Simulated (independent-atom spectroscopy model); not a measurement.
Calculated for a thin film: kinematic factor at the mean atomic weight, Rutherford cross section in the laboratory frame with L'Ecuyer screening, area = atoms × cross section. Energy loss, isotope splitting and nuclear resonances are left out, resolution is ideal, and atoms about as light as the ion give no peak. Conditions: 2 MeV ⁴He ions, scattering angle 165°.

Question: Every element of the compound shows at least one peak. Which elements are present, and in what ratio?

```
energy (keV)  relative intensity
         150                0.26
        1200                28.1
        1529               100.0
```

In this model the signal per atom, relative to the largest, is 0.00530 for the peak at 150, 0.281 for the peak at 1200, 1.00 for the peak at 1529.

Answer: LiNi₂P₂. Assignments: 150 Li, 1200 P, 1529 Ni. Intensity over signal per atom gives Li 0.26/0.00530 ≈ 50, P 28.1/0.281 ≈ 100, Ni 100.0/1.00 ≈ 100, in the ratio 1 : 2 : 2.
